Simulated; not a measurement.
The relaxed structure here is a generated cell of P: the first start was made by placing the elements on the sites of a structure type, and the end was not matched to a known phase here, so it may be hypothetical. Known forms of P include space group No. 64.

One stationary structure of P. Space group I4/mmm (No. 139). Calculation: PBEsol (plane waves to 420 eV, PAW, scalar-relativistic).

```xyz
2
Lattice="-1.7186 1.7186 2.4310 1.7186 -1.7186 2.4310 1.7186 1.7186 -2.4310" Properties=species:S:1:pos:R:3 pbc="T T T"
P      0.0000     0.0000     3.5792
P      0.0000     0.0000     1.2827
```

```json
{
  "volume_per_atom": "14.36 Å³",
  "band_gap": "no gap (metallic)",
  "Density of states at the Fermi level": "about 0.35 states/eV/atom (0.05 eV Fermi–Dirac broadening, 19×19×19 k-mesh)",
  "shortest_distances": "P–P 2.30 Å",
  "k-mesh": "19×19×19"
}
```

Band energies at high-symmetry points (eV from the Fermi level; labels of this space group; no spin-orbit coupling), from −5 eV up to 1.2 eV:

```json
[
 {"point": "Γ", "energies": "-2.49 -2.27 -2.27 -1.60"},
 {"point": "X", "energies": "0.48"},
 {"point": "P", "energies": "-0.38 1.13"},
 {"point": "N", "energies": "-2.25 -1.73 -1.25 -0.73 1.05"},
 {"point": "M", "energies": "0.64"},
 {"point": "S", "energies": "-4.78 -3.56"},
 {"point": "S0", "energies": "-4.78 -3.56"},
 {"point": "R", "energies": "0.37 0.38"}
]
```

No spin polarisation in the result.

The run could not lose the symmetry of its start, so the end can be a saddle point.

It was reached from a disturbed copy of a Pm-3m (No. 221) cell (simple cubic type). The two lie so close in energy that their order is not settled at these k-meshes.
